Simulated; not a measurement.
BN:
```cif
data_B2N2
_chemical_formula_sum 'B2 N2'
_space_group_name_H-M_alt 'P63mc'
_space_group_IT_number 186
_space_group_name_Hall 'P 6c -2c'
_cell_length_a 2.54332
_cell_length_b 2.54332
_cell_length_c 4.20679
_cell_angle_alpha 90.000
_cell_angle_beta 90.000
_cell_angle_gamma 120.000
loop_
_atom_site_label
_atom_site_type_symbol
_atom_site_symmetry_multiplicity
_atom_site_Wyckoff_symbol
_atom_site_fract_x
_atom_site_fract_y
_atom_site_fract_z
_atom_site_occupancy
B1 B 2 b 0.33333 0.66667 0.49980 1
N1 N 2 b 0.33333 0.66667 0.12520 1
```

Relaxed at zero pressure with r²SCAN in a plane-wave PAW code.

Question: The volume is lowered by 9 % and shape and atoms relax at that volume. What pressure results, and how do the axes share the change?

Answer: 43.7 GPa; a -3.1 %, b -3.1 %, c -3.1 %; the energy rises by 67 meV/atom.

Question: The gap sampled on the k-mesh is 5.74 eV before. And after?

Answer: 5.55 eV.

Question: Give the new structure.

Answer: 
Space group P6₃mc (No. 186); a = 2.4640 Å, b = 2.4640 Å, c = 4.0785 Å, α = 90.00°, β = 90.00°, γ = 120.00°

```json
[
 {"atom": "B", "site": "2b", "symmetry": "3m.", "x": "0.3333", "y": "0.6667", "z": "0.4995"},
 {"atom": "N", "site": "2b", "symmetry": "3m.", "x": "0.3333", "y": "0.6667", "z": "0.1255"}
]
```

The phase is kept; no other phase was compared at this pressure.

Space group P6_3mc (wurtzite). The cell was relaxed with r²SCAN under the symmetry of its start.

Potentials: the earlier of the program's two PAW sets. The files were generated under PBE; for other functionals the program regenerates the frozen cores, and for LDA and PBEsol the local potential too.
